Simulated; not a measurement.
## Calculation log, ThAs (Fm-3m) (phonons)

Method: PBEsol, all-electron LAPW, scalar-relativistic.

The atoms were relaxed beforehand by PAW in this fixed cell.

Launched as:

```sh
dft run input.yaml --threads 1 --pin off --max-ram 3072MiB --backend cpu --events-out ev --progress --plain --runs-dir out
```

Input:

```yaml
crystal:
  lattice:
    - [0.0, 2.986, 2.986]
    - [2.986, 0.0, 2.986]
    - [2.986, 2.986, 0.0]
  atoms:
    - { symbol: Th, position: [0.0, 0.0, 0.0] }
    - { symbol: As, position: [0.5, 0.5, 0.5] }
kpoints:
  mp_grid: { grid: [10, 10, 10] }
scf:
  occupations: { method: fermi_dirac, width: 0.1 }
hamiltonian:
  xc: pbesol
  pseudopotentials: { kind: all_electron, lapw: { basis_error: 0.001 } }
phonons:
  qmesh: [2, 2, 2]
  qpath:
    path:
      - [0.0, 0.0, 0.0]
      - [0.5, 0.0, 0.5]
      - [0.625, 0.25, 0.625]
      - [0.375, 0.375, 0.75]
      - [0.0, 0.0, 0.0]
      - [0.5, 0.5, 0.5]
      - [0.5, 0.25, 0.75]
      - [0.5, 0.0, 0.5]
    npoints: 6
  temperatures: { t_min: 0, t_max: 1000, t_step: 100 }
```

Output:

```
Warning: RAYON_NUM_THREADS=1 ignored (pool sized by the plan → 1); use --threads N
LAPW: plane waves up to 7.360 Å⁻¹, error target 1.0e-3 eV per atom; small_component_spin mean_spin; As in spheres of 1.420 Å, 23 of its electrons in bands, Dirac shells []; Th in spheres of 1.477 Å, 30 of its electrons in bands, ...
Engine: dft, x86_64-unknown-linux-gnu
Pseudopotentials: kind: all_electron
Pseudopotential: Th, LAPW, valence charge 30, lapw/all_electron/scalar/gaussian/Th, Koelling and Harmon's equation, gaussian nucleus
Pseudopotential: As, LAPW, valence charge 23, lapw/all_electron/scalar/gaussian/As, Koelling and Harmon's equation, gaussian nucleus
Functional definition: PBEsol
  exchange = pbesol_x
  correlation = pbesol_c
Crystal: 4 atoms, lattice volume = 106.495 Å³
Basis set: ecut = 206.36871402911729 eV, 681 PW (Γ), FFT grids on a1, a2, −a1+a2+a3, exchange–correlation at level 2
Bands: 64, of which v1, the nominal top of the filled ones, is band 53 counted from 1 (52 counted from 0)
Symmetry: 32 space group operations
k-points: 63 of 500
Non-local potential: Th, projectors of the file, none
Non-local potential: As, projectors of the file, none
Initial density: superposition of atomic densities (chi_scale 0.1, normalization cell, long waves kept (reshape's long-wave potential 0.00 eV rms))
Initial wavefunctions: plane waves of lowest kinetic energy (no species holds an atomic orbital)
Functional: x = pbesol(κ = 0.804, μ = 0.12345679012345678), c = pbesol(β = 0.046)
iter 1 solved again at ethr=9.70e-4 eV; its pass at ethr=1.00e-1 eV (dr2=1.03e0 eV) is discarded
SCF iter   1: F=—  HF=-1561218.110713 eV  |F-HF|=—  |Δ(HF+E_count)|=         —  Δρ=2.16e-2  dr2=1.03e0  ethr=9.70e-4  ⟨swp⟩=2.1  Hψ=26119  notcnv=0
preconditioner: auto → Kerker (q_TF=auto, 2.726 Å⁻¹)  [metal: Δε(μ)=0.041 eV  Ē_g=11.483 eV  σ=0.100 eV  W_gap=0.10  n_scr=36 (ndim 8)  ℏωp=19.7 eV  f_vac=0.000  D(μ)=2.65/eV (n_scr^D=20)]
[... 86 lines left out ...]
SCF converged after 12 iterations
Free energy (F): -1561217.821977 eV
Harris-Foulkes:  -1561217.821977 eV  (|F-HF|=2.33e-10)
Internal energy: -1561217.737206 eV  (E = F + TS)
E sigma→0 (E₀):  -1561217.779592 eV
Entropy (-TS):   -0.084771 eV (-21.193 meV/atom)
Fermi energy:    17.291700 eV
--- Per-component energies (eV) ---
  E_band       = -6584.846349
  E_kinetic    = 1842852.462154
  E_xc         = -28997.695278
  E_electrostatic = -3375072.504082  (all electrons and nuclei)
  E_smearing   = -0.084771  (= −TS)
  E_closure    = 0.000000  (closes the sum)
  Σ components = -1561217.821977   (vs F -1561217.821977, Δ=0.00e0)
  Basis errors (estimates in eV, not in F): energy 4.8e-4 per atom: plane waves 4.4e-4 (2.5e-4 summed), levels above the bands 3.5e-12, relativity 1.9e-8, radial functions 3.7e-5, core shells 1.1e-6; eigenvalues (radial functions ...
--- Forces (eV/Å), atoms counted from 1 ---
  atom   1  Th    -0.00000000    -0.00000000     0.00000000
  atom   2  As    -0.00000000     0.00000000     0.00000000
  atom   3  Th    -0.00000000    -0.00000000    -0.00000000
  atom   4  As     0.00000000    -0.00000000    -0.00000000
  max |Σ_I F_I| component: 1.02e-30 eV/Å
--- Phonons: 4 displaced members + 2 references (amplitude of the first 0.01 Å, Σ member SCF iterations 32) ---
  ASR residual: 4.064e-4 → 0.000e0 eV/Å²; symmetrization residual: 3.944e-4 eV/Å²
  largest component of a force at the reference: 6.9e-31 eV/Å
  ASR residual per site (eV/Å²): 8.58e-5 4.06e-4
  Γ frequencies (cm⁻¹): 0.00 0.00 0.00 192.61 192.61 192.61
--- Phonons (by wavevector): 3 wavevectors in 2 supercells ---
  supercell 1 (2 cells, vectors [1, 0, 0], [0, 1, -1], [0, 0, 2] in multiples of the cell's): 2 displaced members by 0.01 Å; free energy -1561217.821977 eV; taken off its force constants: by the sum rule 4.1e-4, by the ...
  symmetry images taken by strict's conditions (phonons.symmetry_images: auto; settled by no image being taken that strict refuses)
  supercell 2 (2 cells, vectors [1, 0, 0], [0, 1, 0], [0, 0, 2] in multiples of the cell's): 2 displaced members by 0.01 Å; free energy -1561217.821977 eV; taken off its force constants: by the sum rule 3.8e-4, by the ...
  symmetry images taken by strict's conditions (phonons.symmetry_images: auto; settled by no image being taken that strict refuses)
  q = [0.0000, 0.0000, 0.0000] (star 1, supercell 1; hermiticity 2.01e-50, symmetrization 5.26e-5): -0.00 -0.00 0.00 192.61 192.61 192.61
  q = [0.0000, 0.0000, -0.5000] (star 4, supercell 2; hermiticity 1.19e-16, symmetrization 4.45e-16): 90.99 90.99 101.18 168.70 168.70 180.78
  q = [0.0000, -0.5000, -0.5000] (star 3, supercell 1; hermiticity 1.92e-16, symmetrization 4.17e-16): 65.75 65.75 74.99 179.56 181.17 181.17
  joined force constants: q→R imaginary residual 4.24e-17
  density of states and harmonic sums: on the 18×18×18 q-mesh, interpolated from the force constants of a 2×2×2 supercell (no non-analytic term)
  largest difference from the sums on the solved wave vectors: F 9.38e-2 eV, S 1.26e-4 and C_V 3.23e-5 eV/K
```

Self-consistency was reached.

### Harmonic thermodynamics

Harmonic phonons of a crystal by Kohn-Sham DFT at the given cell, standard atomic masses, acoustic sum rule imposed; negative wavenumbers are unstable modes; sums over wave vectors interpolated from the q mesh.

```json
{
 "Zero point energy": "23.74 meV/atom"
}
```

```csv
temperature (K),phonon heat capacity (k_B/atom),phonon entropy (k_B/atom),phonon free energy (meV/atom)
100,2.241,1.912,17.15
200,2.77,3.678,-7.55
300,2.894,4.83,-44.51
400,2.939,5.669,-89.91
500,2.961,6.328,-141.7
600,2.973,6.869,-198.6
700,2.98,7.328,-259.9
800,2.984,7.726,-324.8
900,2.988,8.077,-392.9
1000,2.99,8.392,-463.9
```

**Phonons on the q mesh**

One row a degenerate set, branches counted upwards.

| Item | Value |
| --- | --- |
| Unstable phonons | no |

```tsv
point	q a (r.l.u.)	q b (r.l.u.)	q c (r.l.u.)	branch	phonon wavenumber (cm⁻¹)	degeneracy
Gamma	0	0	0	4	192.6	3
L	0.5	0	0	1	91	2
L	0.5	0	0	3	101.2	1
L	0.5	0	0	4	168.7	2
L	0.5	0	0	6	180.8	1
X	0.5	0.5	0	1	65.8	2
X	0.5	0.5	0	3	75	1
X	0.5	0.5	0	4	179.6	1
X	0.5	0.5	0	5	181.2	2
```

**Zone-centre phonons**

Optical zone-centre levels upwards with Mulliken labels, activity, and the element with most of the kinetic energy.

| Property | Result |
| --- | --- |
| Point group | m-3m |

| number | phonon wavenumber (cm⁻¹) | label | infrared | raman | lead element |
| --- | --- | --- | --- | --- | --- |
| 1 | 192.6 | T1u | yes | no | As |

Keep in mind: responses of metals move with mesh and smearing; no spin-orbit coupling on heavy atoms; coarse q mesh; activity by symmetry alone, a metal screens infrared modes.

It took 13 min on 1 thread of Intel(R) Xeon(R) Platinum 8488C (Sapphire Rapids) (shared host), peak memory 1.3 GiB.
